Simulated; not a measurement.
Starting cell, CoPdO$_{2}$ (delafossite type, space group R-3m):

```
CELL_PARAMETERS angstrom
      1.40743     0.81258     5.87743
     -1.40743     0.81258     5.87743
      0.00000    -1.62516     5.87743
ATOMIC_POSITIONS crystal
  Pd 0.00000 0.00000 0.00000
  Co 0.50000 0.50000 0.50000
  O  0.11259 0.11259 0.11259
  O  0.88741 0.88741 0.88741
```

Scan: atom 3 (O, nearest neighbour Co at 1.884 Å; its periodic images, 2.8 Å or more away, move with it) is displaced towards the nearest neighbour, direction (0.000, 0.863, 0.506) in Cartesian axes, by s. The other atoms stay.

The numbers are results of PBEsol (plane waves to 420 eV, PAW, scalar-relativistic), not measurements. k mesh 13×13×13 (Γ-centred), Fermi-Dirac smearing 0.05 eV. The energy includes the smearing's −TS. With partly filled bands, energies and forces of such displacements shift with the k mesh and the smearing. CoPdO2 is run without spin polarisation and with no Hubbard U. CoPdO2, usually written PdCoO2, is a known metallic delafossite; its cell here was built from the prototype, not taken from a measurement. CoPdO2 was relaxed with its symmetry unable to fall. The zero of ΔE is the undisplaced structure.

Successive frames, forces in eV/Å:

| frame | ΔE (meV/cell) | F on Pd1 | F on Co2 | F on O3 | F on O4 |
|---|---|---|---|---|---|
| s = 0.000 Å | 0 | (0.000, 0.000, 0.000) | (0.000, 0.000, 0.000) | (0.000, 0.000, -0.006) | (0.000, 0.000, 0.006) |
| s = 0.076 Å | 59 | (0.000, 0.236, 0.340) | (0.000, 1.111, 0.592) | (0.000, -1.245, -1.042) | (0.000, -0.102, 0.109) |
| s = 0.152 Å | 254 | (0.000, 0.457, 0.599) | (0.000, 2.585, 1.446) | (0.000, -2.883, -2.276) | (0.000, -0.159, 0.232) |

Task: What are the energy and the forces in the next frame, s = 0.228 Å?

Result: ΔE (meV/cell) = 627.

```tsv
atom	Fx	Fy	Fz
Pd1	0.000	0.645	0.783
Co2	0.000	4.562	2.638
O3	0.000	-5.044	-3.804
O4	0.000	-0.163	0.384
```

(For displaced atoms, the force is minus the slope of the energy, and its curvature is a force constant, which sets phonon frequencies.)
